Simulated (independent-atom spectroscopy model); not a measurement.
## Microprobe k-ratios of Ca₂TiAlSi₂O₉F

Material: Ca₂TiAlSi₂O₉F, density 3.348 g/cm³ (from a DFT-relaxed cell). Simulated microprobe data: single-scattering Monte Carlo (8000 tracks, Dirac elastic cross sections, Joy-Luo stopping), k-ratios against notional pure-element standards, absorption on the way out, no fluorescence or Coster-Kronig feeding. H to Be give no line. Absorption of lines under 1 keV comes from tables that are poor there, so their k-ratios are uncertain by tens of per cent; lines near an edge of the matrix are ill-defined too.

Input settings:

```yaml
task: "epma"
elements: ["Ca", "Ti", "Al", "Si", "O", "F"]
counts: [2, 1, 1, 2, 9, 1]
density: 3.348   # g/cm^3
beam_energy: 20.0   # keV
take_off_angle: 40   # deg
```

Beam 20 keV at normal incidence, take-off angle 40°.

| line | mass share (%) | k-ratio | k / mass fraction | escaping fraction | mean depth (nm) |
| --- | --- | --- | --- | --- | --- |
| Ca Kα | 21.4 | 0.198 | 0.92 | 0.91 | 840 |
| Ti Kα | 12.8 | 0.105 | 0.82 | 0.89 | 800 |
| Al Kα | 7.2 | 0.0447 | 0.62 | 0.53 | 930 |
| Si Kα | 15.0 | 0.105 | 0.70 | 0.60 | 920 |
| O Kα | 38.5 | 0.0705 | 0.18 | 0.09 | 990 |
| F Kα | 5.1 | 0.00719 | 0.14 | 0.09 | 980 |

Run: 1.1 s of CPU time on 1 thread of Intel(R) Xeon(R) Processor @ 2.60GHz (shared host), peak memory 0.87 GiB. The time includes the standards where they had not yet been cached.
